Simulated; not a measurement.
Input file for the program:

Input:
```yaml
crystal:
  lattice:
    - [5.8884878427, 0.0, 0.0]
    - [0.0, 5.2809352491, 0.0]
    - [0.0, 0.0, 4.9205923826]
  atoms:
    - { symbol: Tl, position: [0.2657492179, 0.5158764826, 0.25] }
    - { symbol: Tl, position: [0.7342507821, 0.4841235174, 0.75] }
    - { symbol: Tl, position: [0.2657492179, 0.9841235174, 0.75] }
    - { symbol: Tl, position: [0.7342507821, 0.0158764826, 0.25] }
    - { symbol: F, position: [0.8600140271, 0.5686921333, 0.25] }
    - { symbol: F, position: [0.1399859729, 0.4313078667, 0.75] }
    - { symbol: F, position: [0.8600140271, 0.9313078667, 0.75] }
    - { symbol: F, position: [0.1399859729, 0.0686921333, 0.25] }
kpoints:
  mp_grid: { grid: [5, 5, 6] }
basis: { xc_grid: 2 }
hamiltonian:
  xc: lda
  pseudopotentials: { paw: { folder: ./paw }, kind: paw }
scf:
  occupations: { method: gaussian, width: 0.01 }
relax:
  f_tol: 0.002
  max_steps: 60
  cell: { stress_tol: 0.015 }
output: { eigenvalues: true }
```

Output (shortened):

```
Pseudopotential: Tl, paw, valence charge 13
Pseudopotential: F, paw, valence charge 7
Functional definition: SPW92
Crystal: 8 atoms, lattice volume = 153.014 Å³
Basis set: ecut = 420 eV, 2987 PW (Γ), exchange–correlation on 80×72×72 points (8 copies of the dense FFT grid, shifted against one another)
Bands: 48, of which v1, the nominal top of the filled ones, is band 40 counted from 1 (39 counted from 0)
Symmetry: 8 space group operations
Space group: Pbcm (ITA 57), of the structure as read, at distance tolerance 5.3e-5 Å
k-points: 36 of 150
SCF iter   1: F=—  HF=-47798.575228 eV  |F-HF|=—  |Δ(HF+E_count)|=         —  Δρ=3.17e-1  dr2=1.88e2  ethr=3.10e-3  ⟨swp⟩=6.6  Hψ=6560  notcnv=0
preconditioner: auto → Resta (q_TF=auto, 2.449 Å⁻¹)
SCF iter   2: F=—  HF=-47776.803089 eV  |F-HF|=—  |Δ(HF+E_count)|=    2.18e1  Δρ=1.26e-1  dr2=3.42e1  ethr=3.10e-3  ⟨swp⟩=4.1  Hψ=4040  notcnv=0  defer=111
SCF iter   3: F=—  HF=-47770.726421 eV  |F-HF|=—  |Δ(HF+E_count)|=    6.08e0  Δρ=3.12e-2  dr2=3.07e0  ethr=3.10e-3  ⟨swp⟩=3.3  Hψ=3809  notcnv=0  defer=115
SCF iter   4: F=—  HF=-47769.784579 eV  |F-HF|=—  |Δ(HF+E_count)|=   9.42e-1  Δρ=7.73e-3  dr2=1.03e-1  ethr=3.10e-3  ⟨swp⟩=3.2  Hψ=2906  notcnv=0  defer=113
SCF iter   5: F=—  HF=-47769.768170 eV  |F-HF|=—  |Δ(HF+E_count)|=   1.64e-2  Δρ=1.65e-3  dr2=2.86e-3  ethr=1.28e-4  ⟨swp⟩=2.8  Hψ=2966  notcnv=0  defer=113
SCF iter   6: F=—  HF=-47769.768034 eV  |F-HF|=—  |Δ(HF+E_count)|=   1.36e-4  Δρ=2.65e-4  dr2=9.94e-5  ethr=3.57e-6  ⟨swp⟩=2.2  Hψ=2633  notcnv=0  defer=113
SCF iter   7: F=—  HF=-47769.768034 eV  |F-HF|=—  |Δ(HF+E_count)|=   3.89e-7  Δρ=9.28e-5  dr2=1.33e-5  ethr=1.24e-7  ⟨swp⟩=2.2  Hψ=2962  notcnv=0  defer=113
SCF iter   8: F=—  HF=-47769.768035 eV  |F-HF|=—  |Δ(HF+E_count)|=   2.28e-7  Δρ=1.30e-5  dr2=3.77e-7  ethr=1.66e-8  ⟨swp⟩=2.0  Hψ=2150  notcnv=0  defer=113
SCF iter   9: F=-47769.768035 eV  HF=-47769.768035 eV  |F-HF|=3.37e-9  |Δ(HF+E_count)|=   7.32e-9  Δρ=3.17e-6  dr2=1.09e-8  ethr=1.25e-10  ⟨swp⟩=11.1  Hψ=8295  notcnv=0
SCF 1 converged in 9 iterations: F = -47769.768035 eV  dr2 = 1.09e-8
relax step   1: F+E_penalty+E_count = -47769.76803459 eV  Δ(F+E_penalty+E_count) = +0.000e0 eV  max|allowed force component| = 1.695e-3 eV/Å  Δτ_max = 0.0000 Å  P = -0.013 GPa  Ω = 153.014 Å³  (9 SCF iters, dr2 threshold 1.00e-7 eV, accepted)
Crystal: 8 atoms, lattice volume = 152.802 Å³
Basis set: ecut = 420 eV, 2975 PW (Γ), exchange–correlation on 80×72×72 points (8 copies of the dense FFT grid, shifted against one another)
iter 1 solved again at ethr=3.47e-7 eV; its pass at ethr=3.10e-3 eV (dr2=2.78e-4 eV) is discarded
SCF iter   1: F=—  HF=-47769.768495 eV  |F-HF|=—  |Δ(HF+E_count)|=         —  Δρ=3.32e-4  dr2=3.07e-4  ethr=3.47e-7  ⟨swp⟩=3.7  Hψ=7410  notcnv=0
preconditioner: auto → Resta (q_TF=auto, 2.449 Å⁻¹)
SCF iter   2: F=—  HF=-47769.768425 eV  |F-HF|=—  |Δ(HF+E_count)|=   7.01e-5  Δρ=1.56e-4  dr2=3.39e-5  ethr=3.47e-7  ⟨swp⟩=3.0  Hψ=3187  notcnv=0
SCF iter   3: F=—  HF=-47769.768419 eV  |F-HF|=—  |Δ(HF+E_count)|=   6.24e-6  Δρ=4.87e-5  dr2=8.31e-6  ethr=4.24e-8  ⟨swp⟩=2.1  Hψ=3103  notcnv=0
SCF iter   4: F=—  HF=-47769.768403 eV  |F-HF|=—  |Δ(HF+E_count)|=   1.59e-5  Δρ=2.03e-5  dr2=6.86e-7  ethr=1.04e-8  ⟨swp⟩=2.9  Hψ=2993  notcnv=0
SCF iter   5: F=—  HF=-47769.768409 eV  |F-HF|=—  |Δ(HF+E_count)|=   5.99e-6  Δρ=3.92e-6  dr2=1.94e-8  ethr=8.58e-10  ⟨swp⟩=2.8  Hψ=3184  notcnv=0
SCF iter   6: F=-47769.768409 eV  HF=-47769.768409 eV  |F-HF|=2.76e-10  |Δ(HF+E_count)|=   2.49e-9  Δρ=8.54e-7  dr2=1.18e-9  ethr=2.01e-12  ⟨swp⟩=3.0  Hψ=6717  notcnv=0
SCF 2 converged in 6 iterations: F = -47769.768409 eV  dr2 = 1.18e-9
relax step   2: F+E_penalty+E_count = -47769.76840899 eV  Δ(F+E_penalty+E_count) = -3.744e-4 eV  max|allowed force component| = 1.219e-3 eV/Å  Δτ_max = 0.0020 Å  P = +0.019 GPa  Ω = 152.802 Å³  energy of the carried Pulay correction = +3.687e-4 eV  (6 SCF …
Crystal: 8 atoms, lattice volume = 152.894 Å³
Basis set: ecut = 420 eV, 2979 PW (Γ), exchange–correlation on 80×72×72 points (8 copies of the dense FFT grid, shifted against one another)
iter 1 solved again at ethr=8.68e-8 eV; its pass at ethr=3.10e-3 eV (dr2=6.95e-5 eV) is discarded
SCF iter   1: F=—  HF=-47769.768285 eV  |F-HF|=—  |Δ(HF+E_count)|=         —  Δρ=1.61e-4  dr2=7.52e-5  ethr=8.68e-8  ⟨swp⟩=2.0  Hψ=6048  notcnv=0
preconditioner: auto → Resta (q_TF=auto, 2.449 Å⁻¹)
SCF iter   2: F=—  HF=-47769.768274 eV  |F-HF|=—  |Δ(HF+E_count)|=   1.14e-5  Δρ=7.42e-5  dr2=9.15e-6  ethr=8.68e-8  ⟨swp⟩=2.9  Hψ=3029  notcnv=0
SCF iter   3: F=—  HF=-47769.768256 eV  |F-HF|=—  |Δ(HF+E_count)|=   1.79e-5  Δρ=2.60e-5  dr2=1.99e-6  ethr=1.14e-8  ⟨swp⟩=2.8  Hψ=3160  notcnv=0
SCF iter   4: F=—  HF=-47769.768258 eV  |F-HF|=—  |Δ(HF+E_count)|=   1.56e-6  Δρ=1.04e-5  dr2=1.66e-7  ethr=2.48e-9  ⟨swp⟩=2.5  Hψ=2557  notcnv=0
SCF iter   5: F=—  HF=-47769.768258 eV  |F-HF|=—  |Δ(HF+E_count)|=   5.72e-8  Δρ=2.00e-6  dr2=5.67e-9  ethr=2.07e-10  ⟨swp⟩=2.9  Hψ=3226  notcnv=0
SCF iter   6: F=-47769.768258 eV  HF=-47769.768258 eV  |F-HF|=1.02e-10  |Δ(HF+E_count)|=  4.07e-10  Δρ=4.70e-7  dr2=3.00e-10  ethr=1.67e-12  ⟨swp⟩=4.0  Hψ=5341  notcnv=0
SCF 3 converged in 6 iterations: F = -47769.768258 eV  dr2 = 3.00e-10
relax step   3: F+E_penalty+E_count = -47769.76825754 eV  Δ(F+E_penalty+E_count) = +1.515e-4 eV  max|allowed force component| = 1.140e-3 eV/Å  Δτ_max = 0.0009 Å  P = +0.004 GPa  Ω = 152.894 Å³  energy of the carried Pulay correction = +2.082e-4 eV  (6 SCF …
Crystal: 8 atoms, lattice volume = 152.894 Å³
iter 1 solved again at ethr=8.66e-8 eV; its pass at ethr=3.10e-3 eV (dr2=6.93e-5 eV) is discarded
SCF iter   1: F=—  HF=-47769.768051 eV  |F-HF|=—  |Δ(HF+E_count)|=         —  Δρ=6.40e-6  dr2=1.22e-8  ethr=8.66e-8  ⟨swp⟩=3.0  Hψ=11210  notcnv=0
preconditioner: auto → Resta (q_TF=auto, 2.449 Å⁻¹)
SCF iter   2: F=—  HF=-47769.768054 eV  |F-HF|=—  |Δ(HF+E_count)|=   3.49e-6  Δρ=3.11e-6  dr2=7.05e-9  ethr=1.53e-11  ⟨swp⟩=2.9  Hψ=3631  notcnv=0
SCF iter   3: F=—  HF=-47769.768054 eV  |F-HF|=—  |Δ(HF+E_count)|=   1.05e-9  Δρ=1.81e-6  dr2=8.70e-10  ethr=8.81e-12  ⟨swp⟩=2.0  Hψ=2159  notcnv=0
SCF iter   4: F=—  HF=-47769.768054 eV  |F-HF|=—  |Δ(HF+E_count)|=  4.37e-11  Δρ=2.92e-7  dr2=9.38e-11  ethr=1.09e-12  ⟨swp⟩=2.0  Hψ=2217  notcnv=0
SCF iter   5: F=-47769.768054 eV  HF=-47769.768054 eV  |F-HF|=1.46e-11  |Δ(HF+E_count)|=  7.28e-12  Δρ=7.11e-8  dr2=5.94e-12  ethr=1.00e-12  ⟨swp⟩=4.0  Hψ=7045  notcnv=0
SCF 4 converged in 5 iterations: F = -47769.768054 eV  dr2 = 5.94e-12
relax step   4: F+E_penalty+E_count = -47769.76805407 eV  Δ(F+E_penalty+E_count) = +2.035e-4 eV  max|allowed force component| = 1.140e-3 eV/Å  Δτ_max = 0.0000 Å  P = +0.002 GPa  Ω = 152.894 Å³  stress off target by 5.23e-3 GPa  SCF on the basis re-selected at …
basis re-selected at this cell: Δ(F+E_penalty+E_count) = +2.035e-4 eV, ΔP = -0.003 GPa vs the last step
the relaxation is at rest under the 8 symmetry operations that the run kept from its start: a minimum is not shown …
SCF converged after 5 iterations
Stability not checked: this state was not tested for a lower state beside it, because too few of the mixer's solves of this state at the end of the SCF gave a …
Free energy (F): -47769.768054 eV
Harris-Foulkes:  -47769.768054 eV  (|F-HF|=1.46e-11)
Internal energy: -47769.768054 eV  (E = F + TS)
E sigma→0 (E₀):  -47769.768054 eV
Fermi energy:    7.676559 eV
--- Per-component energies (eV) ---
  E_band       = -108.204568
  E_kinetic    = 1850.408824
  E_local      = -5713.337892  (includes V_loc(G=0)·N_el)
  E_nonlocal   = 1636.798385
  E_hartree    = 2132.636903
  E_xc         = -1041.980227
  E_vxc        = -889.045923  (∫ρ·V_xc dr)
  E_paw        = -40315.632004  (= ΣΔE_a)
  E_vpaw       = -1258.304505  (= ΣTr[D̂ρ^β])
  E_aug_tail   = 0.002618  (compensation charges beyond the density's cutoff)
  E_ewald      = -6318.551901
  E_core_change = -0.112758  (= ΣΔE_core)
  E_smearing   =  0.000000  (= −TS)
  E_closure    =  0.000000  (closes the sum)
  Σ components = -47769.768054   (vs F -47769.768054, Δ=0.00e0)
  [band-id]    e_kinetic+e_local+e_nonlocal+2·e_hartree+e_vxc+e_vpaw+e_augmentation_tail = -108.204689   (vs E_band -108.204568, Δ=-1.21e-4)
--- Forces (eV/Å), atoms counted from 1 ---
  atom   1  Tl     0.00038392     0.00009240     0.00000000
  atom   2  Tl    -0.00038392    -0.00009240     0.00000000
  atom   3  Tl     0.00038392    -0.00009240     0.00000000
  atom   4  Tl    -0.00038392     0.00009240     0.00000000
  atom   5  F     -0.00033923    -0.00114027     0.00000000
  atom   6  F      0.00033923     0.00114027     0.00000000
  atom   7  F     -0.00033923     0.00114027     0.00000000
  atom   8  F      0.00033923    -0.00114027     0.00000000
  max |Σ_I F_I| component: 0.00e0 eV/Å
--- Stress (GPa, compression-positive) ---
        0.004593       0.000000       0.000000
        0.000000      -0.004433       0.000000
        0.000000       0.000000       0.005230
  P = ⅓ Tr σ = 0.0018 GPa (0.018 kbar)
--- Band table (eV; the first three rows and the last of 36) ---
  k-point 0: bands = ["-14.8130", "-14.5329", "-14.5171", "-14.5057", "-2.9457", "-2.9014", "-2.8769", "-2.8206", "-2.7965", "-2.6762", "-2.6720", "-2.6049", "-2.5640", "-2.5264", "-2.5149", "-2.4730", "-2.4671", "-2.4534", "-2.4516", "-2.4263", "-2.3879", …
  k-point 1: bands = ["-14.7902", "-14.5287", "-14.5238", "-14.5150", "-2.9102", "-2.8695", "-2.8616", "-2.7943", "-2.7771", "-2.6839", "-2.6658", "-2.6053", "-2.5935", "-2.5395", "-2.5269", "-2.4931", "-2.4793", "-2.4777", "-2.4547", "-2.4033", "-2.3946", …
  k-point 2: bands = ["-14.7292", "-14.5751", "-14.5196", "-14.5116", "-2.8206", "-2.8103", "-2.7821", "-2.7230", "-2.7145", "-2.7119", "-2.6341", "-2.6294", "-2.6081", "-2.5923", "-2.5870", "-2.5460", "-2.5075", "-2.5035", "-2.5008", "-2.4486", "-2.4213", …
  k-point 35: bands = ["-14.5935", "-14.5935", "-14.5519", "-14.5519", "-2.8343", "-2.8343", "-2.8218", "-2.8218", "-2.7444", "-2.7444", "-2.7336", "-2.7336", "-2.6555", "-2.6555", "-2.6349", "-2.6349", "-2.4593", "-2.4593", "-2.4503", "-2.4503", "-2.4243", …
--- Relaxed structure (3 steps of the walk, 3 accepted, 1 SCFs on fresh bases) ---
  F+E_penalty+E_count = -47769.76805407 eV   max|allowed force component| = 1.140e-3 eV/Å   (the final SCF, on the basis selected at the relaxed cell)
  cell:  # Å, volume = 152.8945 Å³
    - [5.887416203545617, 0.0, 0.0]
    - [0.0, 5.278150187550283, 0.0]
    - [0.0, 0.0, 4.920228711774016]
  atoms:
    - { symbol: Tl, position: [0.26584370080032166, 0.5160529697385657, 0.24999999999999997] }
    - { symbol: Tl, position: [0.7341562991996783, 0.4839470302614344, 0.7499999999999999] }
    - { symbol: Tl, position: [0.26584370080032166, 0.9839470302614343, 0.7499999999999999] }
    - { symbol: Tl, position: [0.7341562991996783, 0.016052969738565712, 0.24999999999999997] }
    - { symbol: F, position: [0.8599378699464852, 0.5686084056472013, 0.24999999999999997] }
    - { symbol: F, position: [0.14006213005351462, 0.4313915943527988, 0.7499999999999999] }
    - { symbol: F, position: [0.8599378699464852, 0.9313915943527987, 0.7499999999999999] }
    - { symbol: F, position: [0.14006213005351462, 0.0686084056472013, 0.24999999999999997] }
```

Cost: roughly 30 core-seconds on shared cores.

The workflow started from a Materials Project entry (that database holds measured and hypothetical structures alike); the Crystallography Open Database files this formula in space group No. 57, but the cells were not matched. Whether it is the stable phase at ambient conditions was not checked. Symmetry was held in the LDA relaxation; whether a distortion lowers the energy is not shown. A layered crystal, its layers stacked along a, computed without a dispersion correction: the cell and the soft elastic constants depend strongly on that. Spin–orbit coupling is left out wherever it is not named.

Potentials: the earlier of the program's two PAW sets. The files were generated under PBE; for other functionals the program regenerates the frozen cores, and for LDA and PBEsol the local potential too.

The program is a plane-wave DFT code.
